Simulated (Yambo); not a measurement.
Yambo run on a free-standing WS2/MoS2 heterobilayer (symmetry P3m1, slab cell 28.2 Å high). The wavefunctions are PBE (pw.x of Quantum ESPRESSO, ONCV potentials, no spin-orbit coupling) ones on a 6×6×1 mesh (26 occupied bands); a = 3.155 Å, b = 3.155 Å, c = 28.200 Å, α = 90.00°, β = 90.00°, γ = 120.00°.

Yambo input:

```
rim_cut
HF_and_locXC
RandQpts= 1000000
RandGvec= 2 Ry
CUTGeo= "slab z"
EXXRLvcs= 80 Ry
VXCRLvcs= 320 Ry
% QPkrange
 1 | 1 | 26 | 27 |
 4 | 4 | 26 | 27 |
 7 | 7 | 26 | 27 |
%
```

k points by index: 1 = Γ, 4 = M, 7 = K.

Table of the .hf output:

```
#    K-point    Band    Eo [eV]    Ehf [eV]    Vxc [eV]    Vnlxc [eV]
#
    1    26    0.000000    -0.734876    -15.51643    -16.25131
    1    27    2.256277    6.704220    -15.63185    -11.18391
    4    26    -1.215300    -2.762874    -14.50807    -16.05565
    4    27    1.775362    6.778570    -18.64778    -13.64457
    7    26    -0.363639    -0.845077    -15.31419    -15.79563
    7    27    1.206189    5.376176    -17.62959    -13.45961
```
Exchange alone, without screening.

Geometry relaxed with PBE+D3(BJ).
